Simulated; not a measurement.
How far is this CoGe2 from the hull?

Level of theory: DFT PBE, scalar-relativistic, plane waves, PAW. Settings: cutoff 420 eV, Γ-centred meshes spaced at most about 0.3 Å⁻¹, and about 0.25 Å⁻¹ or finer for metals (2π included), Gaussian smearing. No spin polarisation.

Formation energies are uncorrected and refer to the elements' standard structures at the same level.

Temperature and zero-point effects are left out.

The competitors are the elements and 6 reference phases of this chemical system (from databases or known types: Co2Ge, Co3Ge2, Co4Ge, CoGe, CoGe2, CoGe3), relaxed at the same level; other known phases may be missing.

The candidate was reached from: random cell.

```
Co Ge
1.0
     4.06261    0.00000    0.00000
     0.00000    4.06261    0.00000
     0.00000    0.00000    2.83947
Co Ge
1 2
Direct
  0.50000 0.50000 0.50000
  0.50000 0.00000 0.00000
  0.00000 0.50000 0.00000
```

Problem. Is it stable, and against what?

Solution. Not the lowest form: another structure of the same formula lies lower. Its formation energy is 0.135 eV/atom. The lowest competing phase at this composition is this:

```tsv
phase	space group	source	share of atoms	ΔE_f (eV/atom)
CoGe2	Cmce (No. 64)	Materials Project	1.0000	-0.146
```

The candidate lies 0.28 eV/atom above this phase. The candidate matches no cell in the subsets of the Crystallography Open Database and the Materials Project at hand. A phase this far over the hull is unlikely to be made.
